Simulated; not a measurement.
The relaxed structure here is a generated cell of Ga: the first start was made by placing the elements on the sites of a structure type, and the end was not matched to a known phase here, so it may be hypothetical. Known forms of Ga include space group No. 64.

One stationary structure of Ga. All values below come from PBE (plane waves to 420 eV, PAW, scalar-relativistic).

```cif
data_Ga8
_chemical_formula_sum 'Ga8'
_space_group_name_H-M_alt 'P 1'
_space_group_IT_number 1
_cell_length_a 6.15628
_cell_length_b 6.15628
_cell_length_c 6.15628
_cell_angle_alpha 109.471
_cell_angle_beta 109.471
_cell_angle_gamma 109.471
loop_
_space_group_symop_operation_xyz
  'x, y, z'
loop_
_atom_site_label
_atom_site_type_symbol
_atom_site_fract_x
_atom_site_fract_y
_atom_site_fract_z
_atom_site_occupancy
Ga1 Ga 0.25000 0.25000 0.25000 1
Ga2 Ga 0.50000 0.00000 0.25000 1
Ga3 Ga 0.00000 0.25000 0.50000 1
Ga4 Ga 0.25000 0.50000 0.00000 1
Ga5 Ga 0.75000 0.75000 0.75000 1
Ga6 Ga 0.50000 0.00000 0.75000 1
Ga7 Ga 0.00000 0.75000 0.50000 1
Ga8 Ga 0.75000 0.50000 0.00000 1
```

Problem. Determine the symmetry and give the standard cell with its independent sites.

Solution. Space group Ia-3d (No. 230); a = b = c = 7.1087 Å, α = β = γ = 90.00°

```csv
atom,site,symmetry,x,y,z
Ga,16b,.32,0.1250,0.1250,0.1250
```

Problem. Give the shortest distances between elements (the closest pairs, up to four, under 3.6 Å).

Solution. Ga–Ga 2.51 Å.

```yaml
volume_per_atom: 22.45 Å³
band_gap: zero (metallic)
Density of states at the Fermi level: about 0.74 states/eV/atom (0.05 eV Fermi–Dirac broadening, 9×9×9 k-mesh)
```

No spin polarisation in the result.

The run could not lose the symmetry of its start, so the end can be a saddle point.
